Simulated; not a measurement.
Values for one crystal, relaxed and computed with an electronic-structure code at the PBEsol level (PAW); other levels are named.

| Item | Result |
|---|---|
| Volume per atom | 17.37 Å³ |
| Band gap | 3.27 eV (indirect) |
| Bulk modulus (Birch–Murnaghan fit) | 81.8 GPa |
| HSE06 gap on the PBEsol cell | 4.81 eV |
| Static dielectric constant ε0 (ions relaxed, cell fixed) | 7.07 |
| Dynamical stability on the path | stable (no imaginary branch) |
| Valence-band maximum | at W |

**Question.** Which compound is it?
A) BAs, P6_222 (B on 3d, As on 3c)
B) ZnIn2O4, I-4 (In on 2b, In on 2d, Zn on 2a, O on 8g)
C) CaO, zinc blende
D) LiF, zinc blende

**Answer.** C, CaO, zinc blende

Space group F-43m (zinc blende). The start of the workflow was typed in or built on a structure type; neither database checked (COD, Materials Project) lists it. It is not the phase usual at ambient conditions (space group No. 225). Symmetry was held in the PBEsol relaxation.

Potentials: the earlier of the program's two PAW sets. The files were generated under PBE; for other functionals the program regenerates the frozen cores, and for LDA and PBEsol the local potential too.
